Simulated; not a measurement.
Profile along the C–C line in Y(BC)2 (space group P4_2/mmc)

Y(BC)$_{2}$ (space group P4_2/mmc)

```yaml
crystal:
  lattice:
    - [3.75471, 0.00000, 0.00000]
    - [0.00000, 3.75471, 0.00000]
    - [0.00000, 0.00000, 6.99532]
  atoms:
    - { symbol: Y, position: [0.00000, 0.00000, 0.75000] }
    - { symbol: Y, position: [0.00000, 0.00000, 0.25000] }
    - { symbol: B, position: [0.21585, 0.50000, 0.00000] }
    - { symbol: B, position: [0.78415, 0.50000, 0.00000] }
    - { symbol: B, position: [0.50000, 0.21585, 0.50000] }
    - { symbol: B, position: [0.50000, 0.78415, 0.50000] }
    - { symbol: C, position: [0.50000, 0.18737, 0.00000] }
    - { symbol: C, position: [0.50000, 0.81263, 0.00000] }
    - { symbol: C, position: [0.81263, 0.50000, 0.50000] }
    - { symbol: C, position: [0.18737, 0.50000, 0.50000] }
```

Fields along a shortest C–C line of a (001) plane (1.41 Å), from C to C, interpolated on the slice's grid (step about 0.2 Å). Method: LDA (plane waves to 420 eV, PAW, scalar-relativistic). k mesh 12×12×7. Near the nuclei the fields are pseudised (PAW); where an atom keeps semicore shells as valence, they peak there. This structure of Y(BC)2 comes from the Materials Project and wasn't matched to a measured cell, so whether it has been observed is unchecked. Y(BC)2 is run without spin polarisation. Y(BC)2 was relaxed with its symmetry unable to fall.

```
distance from C (Å)  valence electron density (e/Å³)  electron localisation function
-------------------  -------------------------------  ------------------------------
0.00                                            1.82                               x
0.14                                            1.87                               x
0.28                                            2.02                               x
0.42                                            2.06                            0.68
0.56                                            1.99                            0.87
0.70                                            1.95                            0.90
0.85                                            1.99                            0.87
0.99                                            2.06                            0.68
1.13                                            2.02                               x
1.27                                            1.87                               x
1.41                                            1.82                               x
```

x: too close to a nucleus for the ELF to mean much.

Density on the C–C line (1.41 Å) at its midpoint: 1.95 e/Å³. ELF at that point: 0.90. ELF maximum in the middle third of the C–C line: 0.90, 0.7 Å from C.
